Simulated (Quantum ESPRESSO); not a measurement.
```yaml
crystal:
  lattice:
    - [-2.64153, 3.62380, 2.51964]
    - [2.64153, -3.62380, 2.51964]
    - [2.64153, 3.62380, -2.51964]
  atoms:
    - { symbol: H, position: [0.87027, 0.02900, 0.15873] }
    - { symbol: H, position: [0.87027, 0.71154, 0.84127] }
    - { symbol: H, position: [0.22177, 0.10487, 0.11690] }
    - { symbol: H, position: [0.98797, 0.10487, 0.88310] }
    - { symbol: I, position: [0.51004, 0.01004, 0.50000] }
    - { symbol: N, position: [0.99068, 0.99068, 0.00000] }
```
The cell comes from the Materials Project (a computed structure). It is H4IN in Imm2; whether this form has been observed was not checked. Stability against distortions was not tested. Forces on the atoms reach 0.28 eV/Å at this level.

A lattice sum over point charges, one formal value an element (H +1, I -1, N -3), with no Sternheimer factor, costs far less than a self-consistent run. Taken along the main axis of each site's self-consistent tensor, it gives:

```tsv
site	V along that axis, point charges (a.u.)
H1 (atoms 1, 2)	-0.719
H2 (atoms 3, 4)	-0.732
I (atom 5)	0.000
```

How do the values of PBE PAW (JTH datasets; density from pw.x of a modified build of Quantum ESPRESSO, gradients reconstructed from it by a script) compare?


```
site  Vzz, PAW (a.u.)  PAW over point charges
----  ---------------  ----------------------
H1              0.288                    -0.4
H2              0.327                    -0.4
I               0.082                       –
```
Along that axis the sign differs on H1, H2.  Cores are frozen. Against all-electron runs on small test molecules, this scheme's |Vzz| missed by −3 to +1 % on H, under 1 % on N. I had no test against all-electron runs. Spin–orbit coupling is left out, a limit on I. Where η passes 0.9 the sign of Vzz means little.
